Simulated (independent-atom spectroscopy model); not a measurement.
Peak areas are calculated for a homogeneous solid (computed cross sections, dipole angular factors, TPP-2M paths, tabulated binding energies of the elements, no chemical shifts). The TPP-2M gap parameter is set to 0, which shortens the paths if the solid is an insulator. Listed are full shells bound by more than 14 eV, with kinetic energy above 150 eV and area above 1 % of the strongest (a doublet is listed only if both partners pass the cuts on binding and kinetic energy, and then whole if its stronger partner passes 1 %); Auger lines and the 2s levels of N, O and F are left out, and shallow levels are bands in real solids. Conditions: photon energy 1486.7 eV, 54.7° between source and analyser; density 5.746 g/cm³.

Q: Every element of the compound shows at least one peak. Which elements are present, and in what ratio?

```tsv
binding energy (eV)	relative intensity
21.3	4.7
37.4	1.6
129.0	54.2
162.5	9.6
163.6	4.9
230.9	12.1
247.4	19.9
265.6	9.2
347.2	7.5
1083.4	100.0
1110.9	66.1
```

In this model the signal per atom, relative to the largest, is 1.00 for the peak at 1083.4, 0.0808 for the peak at 230.9.

A: Sm₂S₃. Assignments: 21.3 Sm 5p, 37.4 Sm 5s, 129.0 Sm 4d, 162.5 S 2p3/2, 163.6 S 2p1/2, 230.9 S 2s, 247.4 Sm 4p3/2, 265.6 Sm 4p1/2, 347.2 Sm 4s, 1083.4 Sm 3d5/2, 1110.9 Sm 3d3/2. Intensity over signal per atom gives Sm 100.0/1.00 ≈ 100, S 12.1/0.0808 ≈ 150, in the ratio 2 : 3.
